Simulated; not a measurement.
Input file for the program:

Input:
```yaml
crystal:
  lattice:
    - [-3.318, 3.318, 3.318]
    - [3.318, -3.318, 3.318]
    - [3.318, 3.318, -3.318]
  atoms:
    - { symbol: Si, position: [0.2006, 0.2006, 0.2006] }
    - { symbol: Si, position: [0.5, 0.0, 0.2994] }
    - { symbol: Si, position: [0.2994, 0.5, 0.0] }
    - { symbol: Si, position: [0.0, 0.2994, 0.5] }
    - { symbol: Si, position: [0.7994, 0.7994, 0.7994] }
    - { symbol: Si, position: [0.5, 0.0, 0.7006] }
    - { symbol: Si, position: [0.7006, 0.5, 0.0] }
    - { symbol: Si, position: [0.0, 0.7006, 0.5] }
kpoints:
  mp_grid: { grid: [5, 5, 5] }
basis: { xc_grid: 2 }
hamiltonian:
  xc: pbe
  pseudopotentials: { kind: paw }
scf:
  occupations: { method: gaussian, width: 0.05 }
relax:
  f_tol: 0.02
  max_steps: 150
  cell: {}
output: { eigenvalues: true }
```

Output (shortened):

```
Pseudopotential: Si, paw, valence charge 4
Functional definition: PBE
Crystal: 8 atoms, lattice volume = 146.113 Å³
Basis set: ecut = 420 eV, 2899 PW (Γ), exchange–correlation on 80×80×80 points (8 copies of the dense FFT grid, shifted against one another)
Bands: 24, of which v1, the nominal top of the filled ones, is band 16 counted from 1 (15 counted from 0)
Symmetry: 24 space group operations
Space group: Ia-3 (ITA 206), of the structure as read, at distance tolerance 5.3e-5 Å
k-points: 11 of 125
SCF iter   1: F=—  HF=-5085.193016 eV  |F-HF|=—  |Δ(HF+E_count)|=         —  Δρ=2.20e-3  dr2=1.08e-2  ethr=1.77e-3  ⟨swp⟩=7.6  Hψ=1571  notcnv=0  defer=1
preconditioner: auto → Resta (q_TF=auto, 2.118 Å⁻¹)
SCF iter   2: F=—  HF=-5085.192475 eV  |F-HF|=—  |Δ(HF+E_count)|=   5.41e-4  Δρ=1.25e-3  dr2=3.37e-3  ethr=3.37e-5  ⟨swp⟩=1.7  Hψ=465  notcnv=0  defer=6
SCF iter   3: F=—  HF=-5085.192143 eV  |F-HF|=—  |Δ(HF+E_count)|=   3.31e-4  Δρ=2.05e-4  dr2=5.64e-5  ethr=1.05e-5  ⟨swp⟩=2.3  Hψ=383  notcnv=0  defer=6
SCF iter   4: F=—  HF=-5085.192082 eV  |F-HF|=—  |Δ(HF+E_count)|=   6.17e-5  Δρ=5.19e-5  dr2=8.13e-6  ethr=1.76e-7  ⟨swp⟩=2.1  Hψ=408  notcnv=0  defer=6
SCF iter   5: F=—  HF=-5085.192080 eV  |F-HF|=—  |Δ(HF+E_count)|=   1.58e-6  Δρ=1.23e-5  dr2=3.63e-7  ethr=2.54e-8  ⟨swp⟩=2.7  Hψ=413  notcnv=0  defer=6
SCF iter   6: F=-5085.192080 eV  HF=-5085.192080 eV  |F-HF|=3.86e-10  |Δ(HF+E_count)|=   4.53e-8  Δρ=9.65e-7  dr2=1.16e-9  ethr=3.13e-10  ⟨swp⟩=9.1  Hψ=1217  notcnv=0
SCF 1 converged in 6 iterations: F = -5085.192080 eV  dr2 = 1.16e-9
relax step   1: F+E_penalty+E_count = -5085.19208008 eV  Δ(F+E_penalty+E_count) = +0.000e0 eV  max|allowed force component| = 1.405e-1 eV/Å  Δτ_max = 0.0000 Å  P = +1.591 GPa  Ω = 146.113 Å³  (6 SCF iters, dr2 threshold 1.00e-7 eV, accepted)
Crystal: 8 atoms, lattice volume = 147.631 Å³
iter 1 solved again at ethr=6.50e-6 eV; its pass at ethr=3.10e-3 eV (dr2=2.08e-3 eV) is discarded
SCF iter   1: F=—  HF=-5085.209260 eV  |F-HF|=—  |Δ(HF+E_count)|=         —  Δρ=1.04e-3  dr2=2.32e-3  ethr=6.50e-6  ⟨swp⟩=2.6  Hψ=1593  notcnv=0
preconditioner: auto → Resta (q_TF=auto, 2.115 Å⁻¹)
SCF iter   2: F=—  HF=-5085.208650 eV  |F-HF|=—  |Δ(HF+E_count)|=   6.10e-4  Δρ=5.24e-4  dr2=5.60e-4  ethr=6.50e-6  ⟨swp⟩=1.3  Hψ=281  notcnv=0
SCF iter   3: F=—  HF=-5085.208403 eV  |F-HF|=—  |Δ(HF+E_count)|=   2.47e-4  Δρ=7.03e-5  dr2=8.61e-6  ethr=1.75e-6  ⟨swp⟩=3.0  Hψ=436  notcnv=0
SCF iter   4: F=-5085.208405 eV  HF=-5085.208405 eV  |F-HF|=1.08e-9  |Δ(HF+E_count)|=   2.00e-6  Δρ=1.04e-5  dr2=1.24e-7  ethr=2.50e-9  ⟨swp⟩=6.8  Hψ=1322  notcnv=0
SCF 2 converged in 4 iterations: F = -5085.208405 eV  dr2 = 1.24e-7
relax step   2: F+E_penalty+E_count = -5085.20840503 eV  Δ(F+E_penalty+E_count) = -1.632e-2 eV  max|allowed force component| = 5.102e-2 eV/Å  Δτ_max = 0.0057 Å  P = +0.315 GPa  Ω = 147.631 Å³  energy of the carried Pulay correction = -2.018e-4 eV  (4 SCF …
Crystal: 8 atoms, lattice volume = 147.875 Å³
iter 1 solved again at ethr=1.59e-6 eV; its pass at ethr=3.10e-3 eV (dr2=5.09e-4 eV) is discarded
SCF iter   1: F=—  HF=-5085.210574 eV  |F-HF|=—  |Δ(HF+E_count)|=         —  Δρ=5.24e-4  dr2=5.76e-4  ethr=1.59e-6  ⟨swp⟩=2.9  Hψ=1559  notcnv=0
preconditioner: auto → Resta (q_TF=auto, 2.114 Å⁻¹)
SCF iter   2: F=—  HF=-5085.210429 eV  |F-HF|=—  |Δ(HF+E_count)|=   1.45e-4  Δρ=2.56e-4  dr2=1.27e-4  ethr=1.59e-6  ⟨swp⟩=1.9  Hψ=363  notcnv=0
SCF iter   3: F=—  HF=-5085.210319 eV  |F-HF|=—  |Δ(HF+E_count)|=   1.10e-4  Δρ=3.26e-5  dr2=1.32e-6  ethr=3.96e-7  ⟨swp⟩=2.9  Hψ=431  notcnv=0
SCF iter   4: F=-5085.210320 eV  HF=-5085.210320 eV  |F-HF|=4.82e-9  |Δ(HF+E_count)|=   4.69e-7  Δρ=3.23e-6  dr2=2.06e-8  ethr=7.76e-10  ⟨swp⟩=6.4  Hψ=1259  notcnv=0
SCF 3 converged in 4 iterations: F = -5085.210320 eV  dr2 = 2.06e-8
relax step   3: F+E_penalty+E_count = -5085.21031984 eV  Δ(F+E_penalty+E_count) = -1.915e-3 eV  max|allowed force component| = 9.351e-3 eV/Å  Δτ_max = 0.0042 Å  P = -0.014 GPa  Ω = 147.875 Å³  energy of the carried Pulay correction = -2.340e-4 eV  (4 SCF …
Crystal: 8 atoms, lattice volume = 147.875 Å³
iter 1 solved again at ethr=8.89e-8 eV; its pass at ethr=3.10e-3 eV (dr2=2.85e-5 eV) is discarded
SCF iter   1: F=—  HF=-5085.210678 eV  |F-HF|=—  |Δ(HF+E_count)|=         —  Δρ=9.99e-6  dr2=3.56e-8  ethr=8.89e-8  ⟨swp⟩=3.0  Hψ=2301  notcnv=0
preconditioner: auto → Resta (q_TF=auto, 2.114 Å⁻¹)
SCF iter   2: F=—  HF=-5085.210609 eV  |F-HF|=—  |Δ(HF+E_count)|=   6.92e-5  Δρ=5.16e-6  dr2=6.26e-9  ethr=1.11e-10  ⟨swp⟩=2.0  Hψ=440  notcnv=0
SCF iter   3: F=—  HF=-5085.210609 eV  |F-HF|=—  |Δ(HF+E_count)|=   1.11e-7  Δρ=8.76e-7  dr2=4.60e-10  ethr=1.96e-11  ⟨swp⟩=2.0  Hψ=440  notcnv=0
SCF iter   4: F=-5085.210609 eV  HF=-5085.210609 eV  |F-HF|=1.01e-10  |Δ(HF+E_count)|=   2.31e-9  Δρ=1.83e-7  dr2=2.82e-11  ethr=1.00e-12  ⟨swp⟩=5.8  Hψ=1044  notcnv=0
SCF 4 converged in 4 iterations: F = -5085.210609 eV  dr2 = 2.82e-11
relax step   4: F+E_penalty+E_count = -5085.21060898 eV  Δ(F+E_penalty+E_count) = -2.891e-4 eV  max|allowed force component| = 9.313e-3 eV/Å  Δτ_max = 0.0000 Å  P = -0.011 GPa  Ω = 147.875 Å³  stress off target by 1.14e-2 GPa  SCF on the basis re-selected at …
basis re-selected at this cell: Δ(F+E_penalty+E_count) = -2.891e-4 eV, ΔP = +0.003 GPa vs the last step
the relaxation is at rest under the 24 symmetry operations that the run kept from its start: a minimum is not shown …
SCF converged after 4 iterations
Stability not checked: this state was not tested for a lower state beside it, because too few of the mixer's solves of this state at the end of the SCF gave a …
Free energy (F): -5085.210609 eV
Harris-Foulkes:  -5085.210609 eV  (|F-HF|=1.01e-10)
Internal energy: -5085.208691 eV  (E = F + TS)
E sigma→0 (E₀):  -5085.209650 eV
Entropy (-TS):   -0.001918 eV (-0.240 meV/atom)
Fermi energy:    7.435042 eV
--- Per-component energies (eV) ---
  E_band       = 66.030017
  E_kinetic    = 321.157611
  E_local      = -145.396387  (includes V_loc(G=0)·N_el)
  E_nonlocal   = 206.238267
  E_hartree    = 38.419740
  E_xc         = -441.218721
  E_vxc        = -373.713799  (∫ρ·V_xc dr)
  E_paw        = -4101.454062  (= ΣΔE_a)
  E_vpaw       = -19.095253  (= ΣTr[D̂ρ^β])
  E_aug_tail   = 0.000049  (compensation charges beyond the density's cutoff)
  E_ewald      = -962.955188
  E_smearing   = -0.001918  (= −TS)
  E_closure    =  0.000000  (closes the sum)
  Σ components = -5085.210609   (vs F -5085.210609, Δ=0.00e0)
  [band-id]    e_kinetic+e_local+e_nonlocal+2·e_hartree+e_vxc+e_vpaw+e_augmentation_tail = 66.029969   (vs E_band 66.030017, Δ=-4.89e-5)
--- Forces (eV/Å), atoms counted from 1 ---
  atom   1  Si     0.00931327     0.00931327     0.00931327
  atom   2  Si    -0.00931327    -0.00931327     0.00931327
  atom   3  Si     0.00931327    -0.00931327    -0.00931327
  atom   4  Si    -0.00931327     0.00931327    -0.00931327
  atom   5  Si    -0.00931327    -0.00931327    -0.00931327
  atom   6  Si     0.00931327     0.00931327    -0.00931327
  atom   7  Si    -0.00931327     0.00931327     0.00931327
  atom   8  Si     0.00931327    -0.00931327     0.00931327
  max |Σ_I F_I| component: 1.21e-17 eV/Å
--- Stress (GPa, compression-positive) ---
       -0.011357       0.000000       0.000000
        0.000000      -0.011357       0.000000
        0.000000       0.000000      -0.011357
  P = ⅓ Tr σ = -0.0114 GPa (-0.114 kbar)
--- Band table (eV; the first three rows and the last of 11) ---
  k-point 0: bands = ["-5.1895", "-0.8836", "-0.5475", "-0.5475", "-0.5475", "1.0161", "1.0161", "1.0161", "2.5082", "2.5082", "3.4104", "3.4104", "3.4104", "5.9876", "5.9876", "6.5640", "9.0961", "9.0961", "9.0961", "11.0826", "11.0826", "11.0826", "12.7793", "12.7793"]
  k-point 1: bands = ["-4.9472", "-1.6689", "-1.1610", "-0.9892", "-0.1972", "0.7031", "1.3808", "1.8214", "2.3499", "2.9850", "4.0079", "4.1835", "4.5764", "5.0853", "5.3278", "6.3515", "9.1880", "9.3717", "9.6514", "10.2516", "10.3934", "10.4222", "11.4692", "12.2171"]
  k-point 2: bands = ["-4.2305", "-3.0819", "-1.4956", "-1.4308", "0.0362", "0.2803", "2.0597", "2.7106", "2.7164", "3.6634", "4.2490", "4.5027", "5.2660", "5.4686", "5.8153", "6.3873", "7.7220", "8.2145", "8.9686", "9.7040", "9.9850", "10.3505", "10.4103", "11.8763"]
  k-point 10: bands = ["-3.3621", "-2.6979", "-2.6889", "-1.2899", "-1.2828", "-0.6620", "1.7570", "3.3124", "3.4271", "4.4475", "4.4511", "5.2651", "5.3059", "6.6979", "7.2672", "7.4008", "7.4927", "8.8862", "8.9927", "9.9015", "10.4037", "10.8569", "10.8623", "10.9474"]
--- Relaxed structure (3 steps of the walk, 3 accepted, 1 SCFs on fresh bases) ---
  F+E_penalty+E_count = -5085.21060898 eV   max|allowed force component| = 9.313e-3 eV/Å   (the final SCF, on the basis selected at the relaxed cell)
  cell:  # Å, volume = 147.8747 Å³
    - [-3.3312809463733974, 3.3312809463733974, 3.3312809463733974]
    - [3.3312809463733974, -3.3312809463733974, 3.3312809463733974]
    - [3.3312809463733974, 3.3312809463733974, -3.3312809463733974]
  atoms:
    - { symbol: Si, position: [0.20232304190516756, 0.20232304190516756, 0.20232304190516756] }
    - { symbol: Si, position: [0.5000000000000001, 0.0, 0.2976769580948326] }
    - { symbol: Si, position: [0.2976769580948326, 0.5000000000000001, 0.0] }
    - { symbol: Si, position: [0.0, 0.2976769580948326, 0.5000000000000001] }
    - { symbol: Si, position: [0.7976769580948327, 0.7976769580948327, 0.7976769580948327] }
    - { symbol: Si, position: [0.5, 0.0, 0.7023230419051676] }
    - { symbol: Si, position: [0.7023230419051676, 0.5, 0.0] }
    - { symbol: Si, position: [0.0, 0.7023230419051676, 0.5] }
```

Cost: very roughly 13 core-seconds on shared cores.

The workflow started from an entry of the Crystallography Open Database (COD), which files this formula under 3 space groups. It is not the phase usual at ambient conditions (space group No. 227). Symmetry was held in the PBE relaxation; its stability against distortions is not shown here.

Potentials: the later of the program's two PAW sets.

The program is a plane-wave DFT code.
